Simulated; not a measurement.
# Cs₂HgSe₂: ²⁰¹Hg nuclear quadrupole resonance

Cell: a measured structure from the Crystallography Open Database (COD), ions relaxed with PBE at fixed cell.

```cif
data_Cs2HgSe2
_symmetry_space_group_name_H-M 'Pbam'
_symmetry_Int_Tables_number 55
_cell_length_a 8.1849
_cell_length_b 10.3302
_cell_length_c 4.7112
_cell_angle_alpha 90.000
_cell_angle_beta 90.000
_cell_angle_gamma 90.000
loop_
_atom_site_label
_atom_site_type_symbol
_atom_site_symmetry_multiplicity
_atom_site_Wyckoff_symbol
_atom_site_fract_x
_atom_site_fract_y
_atom_site_fract_z
Cs Cs 4 h 0.3901 0.8330 0.5000
Hg Hg 2 a 0.5000 0.5000 0.0000
Se Se 4 g 0.2264 0.5956 0.0000
```

One atom of each set is listed.

The numbers come from a DFT calculation (PBE, plane waves and PAW, scalar-relativistic, 420 eV cutoff, Γ-centred 4×3×6 k-points, Fermi–Dirac smearing 0.02 eV).

²⁰¹Hg: I = 3/2, Q = 387.0 mb (year-2017 value). Static lattice, zero field.

Question: At which frequencies do the ²⁰¹Hg NQR lines lie?

Answer: For I = 3/2 there is one line, ν = (|C_Q|/2)(1 + η²/3)^½.

```
site  atoms  V_zz (10²¹ V/m²)  C_Q (MHz)     η  line frequencies (MHz)
  Hg      2             -63.6       -595  0.02                   297.7
```

At Hg V_zz points along the line of its two bonds (within 1°).

Spin–orbit coupling is left out, which by the program's warning shifts gradients at and beside heavy atoms such as Hg by some per cent, and by up to a factor of two.

The relaxation (4 steps) took 3.3 min of wall time (3.4 min of CPU time) and 1.1 GiB at its peak, on 1 thread of Arm Neoverse V1 (aarch64; 8 cores open to the job, memory cap 3.0 GiB, no GPU), a shared host with a load of 0.6 a core.
